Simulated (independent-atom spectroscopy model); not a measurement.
Calculated: angle-resolved photoelectron peak ratio of a uniform film on a substrate, with effective attenuation lengths from TPP-2M inelastic mean free paths (nominal band gaps) corrected for elastic scattering by the single-scattering albedo, Dirac-Hartree-Slater cross sections, magic-angle geometry in the dipole approximation. Angles are from the surface normal. Film Al₂O₃ (3.87 g/cm³) on Si (2.33 g/cm³), photon energy 1486.7 eV, peaks O 1s (film) and Si 2s (substrate).

Attenuation lengths: 2.07 nm for the film peak in the film, 2.78 nm for the substrate peak in the film and 2.75 nm in the substrate.

Question: The model is R = R∞·[1 − exp(−d/(L_f cos θ))]/exp(−d/(L_s cos θ)), with L_f and L_s the lengths of the film and substrate peaks in the film, and R∞ = 3.155 the ratio of the two bulk signals. How thick is the film?

```
emission angle (°)  film/substrate ratio
                 0                  4.84
                10                  4.95
                20                  5.28
                30                  5.93
                40                  7.12
                45                  8.06
                50                  9.41
                55                  11.4
```

Answer: d = 2.3 nm. At normal emission 1 − exp(−d/L_f) = 0.670 and exp(−d/L_s) = 0.437, which gives R ≈ 4.84.
